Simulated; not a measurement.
Al$_{3}$GaN$_{4}$:
```cif
data_Al3GaN4
_chemical_formula_sum 'Al3 Ga1 N4'
_space_group_name_H-M_alt 'P 1'
_space_group_IT_number 1
_cell_length_a 4.40699
_cell_length_b 4.40699
_cell_length_c 4.40699
_cell_angle_alpha 90.000
_cell_angle_beta 90.000
_cell_angle_gamma 90.000
loop_
_space_group_symop_operation_xyz
  'x, y, z'
loop_
_atom_site_label
_atom_site_type_symbol
_atom_site_fract_x
_atom_site_fract_y
_atom_site_fract_z
_atom_site_occupancy
Al1 Al 0.50000 0.50000 0.00000 1
Al2 Al 0.00000 0.50000 0.50000 1
Al3 Al 0.50000 0.00000 0.50000 1
Ga1 Ga 0.00000 0.00000 0.00000 1
N1 N 0.74471 0.74471 0.25529 1
N2 N 0.74471 0.25529 0.74471 1
N3 N 0.25529 0.25529 0.25529 1
N4 N 0.25529 0.74471 0.74471 1
```

This is the PBEsol-relaxed structure.

**Question.** All from DFT-PBEsol with PAW potentials, unless another level is named. Estimate the electronic dielectric constant ε∞ (DFPT).

**Answer.** 4.93.

**Question.** Next, the Born charges (a third of the trace)?

**Answer.** Al +2.57, Ga +2.53, N -2.56 e.

**Question.** What about the largest static χ(2) component?

**Answer.** 2.7 pm/V.

**Question.** What about the static dielectric constant ε0 (ions relaxed, cell fixed)?

**Answer.** 8.96.

Space group P-43m. The workflow started from a Materials Project entry (that database holds measured and hypothetical structures alike); the Crystallography Open Database copy checked does not list it. With Al and Ga taken as one species the cell has the higher symmetry F-43m, so it may be an ordered model of a mixed-site phase. Its standing as an ambient phase is unchecked. Symmetry was held in the PBEsol relaxation; of distortions, only those at the zone centre were tested. Spin–orbit coupling is left out wherever it is not named.

Potentials: the later of the program's two PAW sets.
